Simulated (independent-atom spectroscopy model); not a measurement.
Model calculation of the angle-resolved photoelectron peak ratio of a uniform film on a substrate, with effective attenuation lengths from TPP-2M inelastic mean free paths (nominal band gaps) corrected for elastic scattering by the single-scattering albedo, Dirac-Hartree-Slater cross sections, magic-angle geometry in the dipole approximation. Angles are from the surface normal. Film GaN (5.55 g/cm³) on MgO (3.58 g/cm³), photon energy 9251.7 eV, peaks Ga 2s (film) and Mg 1s (substrate).

Attenuation lengths: 10.1 nm for the film peak in the film, 10.1 nm for the substrate peak in the film and 12.8 nm in the substrate.

Q: The model is R = R∞·[1 − exp(−d/(L_f cos θ))]/exp(−d/(L_s cos θ)), with L_f and L_s the lengths of the film and substrate peaks in the film, and R∞ = 1.309 the ratio of the two bulk signals. How thick is the film?

```tsv
emission angle (°)	film/substrate ratio
0	0.659
10	0.671
20	0.711
30	0.787
40	0.919
45	1.02
50	1.16
55	1.36
```

A: d = 4.1 nm. At normal emission 1 − exp(−d/L_f) = 0.335 and exp(−d/L_s) = 0.665, which gives R ≈ 0.659.
